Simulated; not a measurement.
NiO₂:
```
NiO2
1.0
    4.33652     0.00000     0.00000
    0.00000     4.37427     0.00000
    0.00000     0.00000    28.00000
Ni O
2 4
Direct
  0.00000   0.00000   0.50000
  0.50000   0.50000   0.50000
  0.10388   0.39316   0.48561
  0.89612   0.60684   0.51439
  0.39612   0.89316   0.48561
  0.60388   0.10684   0.51439
```
The layer is periodic in x and y and isolated along z.

Relaxed with r²SCAN+D4.

All from r²SCAN+D4 (plane waves, PAW), unless another level is named. Give the ionisation potential (Kohn–Sham).

5.33 eV.

And the band gap?

0.91 eV (indirect).

Give the HSE06 gap on the r²SCAN+D4 cell.

3.37 eV.

Predict the HSE06 ionisation potential.

6.54 eV.

Next, the electron effective mass, in the valley at S?

band 1: 3.5 along x, 1.4 along y (mₑ); band 2: 3.5 along x, 1.4 along y (mₑ).

Space group P2_1/c (puckered pentagonal (PdSe2)-type). The layer was typed in or built on a layer type; whether it exists free-standing was not checked. The cell was relaxed with r²SCAN+D4 under the symmetry of its start; whether a distortion lowers the energy is not shown. The run is not spin-polarised. No Hubbard U is applied.

Potentials: the later of the program's two PAW sets.
